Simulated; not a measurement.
Input and command of a calculation (plane waves; scalar-relativistic PAW potentials unless the input names others):

```yaml
crystal:
  lattice:
    - [-2.6127816804, 2.6127816804, 4.4398681283]
    - [2.6127816804, -2.6127816804, 4.4398681283]
    - [2.6127816804, 2.6127816804, -4.4398681283]
  atoms:
    - { symbol: Mo, position: [0.3661362134, 0.3661362134, 0.0] }
    - { symbol: Mo, position: [0.1161362134, 0.6161362134, 0.5] }
    - { symbol: Mo, position: [0.3838637866, 0.8838637866, 0.5] }
    - { symbol: Mo, position: [0.6338637866, 0.6338637866, 0.0] }
    - { symbol: Bi, position: [0.0, 0.0, 0.0] }
    - { symbol: Bi, position: [0.75, 0.25, 0.5] }
basis:
  ecutwfc: 420
kpoints:
  mp_grid: { grid: [10, 10, 10] }
hamiltonian:
  xc: pbesol
scf:
  occupations: { method: gaussian, width: 0.1 }
  convergence: { dr2_threshold: 1.0e-20 }
  max_iter: 100
output:
  forces: true
  eigenvalues: true
  stress: true
```

```bash
dft run input.yaml --threads 1 --pin off --max-ram 2560MiB --backend cpu --events-out ev --progress --plain --runs-dir out
```

Abridged log:
```
Basis set: ecut = 420 eV, 2407 PW (Γ), exchange–correlation on 80×80×80 points (8 copies of the dense FFT grid, shifted against one another)
Bands: 52, of which v1, the nominal top of the filled ones, is band 43 counted from 1 (42 counted from 0)
Symmetry: 16 space group operations
k-points: 102 of 1000
SCF iter   1: F=—  HF=-44068.843732 eV  |F-HF|=—  |Δ(HF+E_count)|=         —  Δρ=6.47e-3  dr2=4.02e-2  ethr=1.77e-3  ⟨swp⟩=5.9  Hψ=18491  notcnv=0
SCF iter   2: F=—  HF=-44068.839988 eV  |F-HF|=—  |Δ(HF+E_count)|=   3.74e-3  Δρ=3.55e-3  dr2=1.59e-2  ethr=4.67e-5  ⟨swp⟩=2.0  Hψ=6402  notcnv=0
SCF iter   3: F=—  HF=-44068.836864 eV  |F-HF|=—  |Δ(HF+E_count)|=   3.12e-3  Δρ=4.16e-4  dr2=3.56e-4  ethr=1.84e-5  ⟨swp⟩=2.0  Hψ=6612  notcnv=0
SCF iter   4: F=—  HF=-44068.836796 eV  |F-HF|=—  |Δ(HF+E_count)|=   6.76e-5  Δρ=9.92e-5  dr2=1.81e-5  ethr=4.14e-7  ⟨swp⟩=2.0  Hψ=6716  notcnv=0
SCF iter   5: F=—  HF=-44068.836780 eV  |F-HF|=—  |Δ(HF+E_count)|=   1.64e-5  Δρ=2.49e-5  dr2=6.03e-7  ethr=2.10e-8  ⟨swp⟩=2.0  Hψ=6835  notcnv=0
SCF iter   6: F=—  HF=-44068.836789 eV  |F-HF|=—  |Δ(HF+E_count)|=   9.02e-6  Δρ=5.46e-6  dr2=3.80e-8  ethr=7.01e-10  ⟨swp⟩=2.8  Hψ=9721  notcnv=0
SCF iter   7: F=—  HF=-44068.836789 eV  |F-HF|=—  |Δ(HF+E_count)|=   2.92e-9  Δρ=1.42e-6  dr2=2.01e-9  ethr=4.42e-11  ⟨swp⟩=2.0  Hψ=7548  notcnv=0
SCF iter   8: F=—  HF=-44068.836789 eV  |F-HF|=—  |Δ(HF+E_count)|=  2.55e-10  Δρ=2.66e-7  dr2=5.94e-11  ethr=2.34e-12  ⟨swp⟩=2.0  Hψ=7354  notcnv=0
SCF iter   9: F=—  HF=-44068.836789 eV  |F-HF|=—  |Δ(HF+E_count)|=  1.46e-11  Δρ=4.68e-8  dr2=1.66e-12  ethr=6.90e-14 (applied; sched 1.00e-12)  ⟨swp⟩=2.4  Hψ=9006  notcnv=0  defer=133
SCF iter  10: F=—  HF=-44068.836789 eV  |F-HF|=—  |Δ(HF+E_count)|=  1.46e-11  Δρ=9.49e-9  dr2=9.30e-14  ethr=1.93e-15 (applied; sched 1.00e-12)  ⟨swp⟩=2.4  Hψ=8990  notcnv=0  defer=211
SCF iter  11: F=—  HF=-44068.836789 eV  |F-HF|=—  |Δ(HF+E_count)|=  7.28e-12  Δρ=1.99e-9  dr2=4.96e-15  ethr=1.08e-16 (applied; sched 1.00e-12)  ⟨swp⟩=2.2  Hψ=7497  notcnv=0  defer=211
SCF iter  12: F=—  HF=-44068.836789 eV  |F-HF|=—  |Δ(HF+E_count)|=  7.28e-12  Δρ=4.19e-10  dr2=1.97e-16  ethr=5.77e-18 (applied; sched 1.00e-12)  ⟨swp⟩=2.0  Hψ=6913  notcnv=0  defer=211
SCF iter  13: F=—  HF=-44068.836789 eV  |F-HF|=—  |Δ(HF+E_count)|=  7.28e-12  Δρ=9.07e-11  dr2=7.38e-18  ethr=9.19e-19 (applied; sched 1.00e-12)  ⟨swp⟩=1.0  Hψ=5093  notcnv=0  defer=211
SCF iter  14: F=—  HF=-44068.836789 eV  |F-HF|=—  |Δ(HF+E_count)|=  7.28e-12  Δρ=2.03e-11  dr2=2.83e-19  ethr=9.19e-19 (applied; sched 1.00e-12)  ⟨swp⟩=1.0  Hψ=5093  notcnv=0  defer=211
SCF iter  15: F=—  HF=-44068.836789 eV  |F-HF|=—  |Δ(HF+E_count)|=  7.28e-12  Δρ=4.48e-12  dr2=2.22e-20  ethr=9.19e-19 (applied; sched 1.00e-12)  ⟨swp⟩=1.0  Hψ=5093  notcnv=0  defer=211
SCF iter  16: F=-44068.836789 eV  HF=-44068.836789 eV  |F-HF|=0.00e0  |Δ(HF+E_count)|=  7.28e-12  Δρ=1.70e-12  dr2=4.04e-21  ethr=1.00e-12  ⟨swp⟩=5.5  Hψ=8533  notcnv=0
SCF 1 converged in 16 iterations: F = -44068.836789 eV  dr2 = 4.04e-21
SCF converged after 16 iterations
Free energy (F): -44068.836789 eV
Harris-Foulkes:  -44068.836789 eV  (|F-HF|=0.00e0)
Internal energy: -44068.813933 eV  (E = F + TS)
E sigma→0 (E₀):  -44068.825361 eV
Entropy (-TS):   -0.022856 eV (-3.809 meV/atom)
Fermi energy:    16.613472 eV
--- Forces (eV/Å), atoms counted from 1 ---
  atom   1  Mo     0.00000000     0.00000000    -0.00963809
  atom   2  Mo     0.00000000     0.00000000    -0.00963809
  atom   3  Mo     0.00000000     0.00000000     0.00963809
  atom   4  Mo     0.00000000     0.00000000     0.00963809
  atom   5  Bi     0.00000000     0.00000000     0.00000000
  atom   6  Bi     0.00000000     0.00000000     0.00000000
--- Stress (GPa, compression-positive) ---
       -0.036600       0.000000       0.000000
        0.000000      -0.036600       0.000000
        0.000000       0.000000       0.064511
  P = ⅓ Tr σ = -0.0029 GPa (-0.029 kbar)
```

One setting here is needlessly strict: a threshold far tighter than needed (scf.convergence.dr2_threshold: not typed → 1e-20). It leaves the result as it was and can only cost iterations: the run converged in 16 SCF iterations with an energy at zero smearing within 0.01 meV/atom of the reference's, pressure 0.00 GPa, largest force 0.010 eV/Å, no gap on the mesh. A reference run on usual settings, whose relaxation ended at this geometry, converged, and the end of its own relaxation has pressure 0.00 GPa, largest force 0.010 eV/Å, no gap on the mesh.

The run took 67 s on 1 thread of Arm Neoverse V1 (shared host), peak memory 0.67 GiB.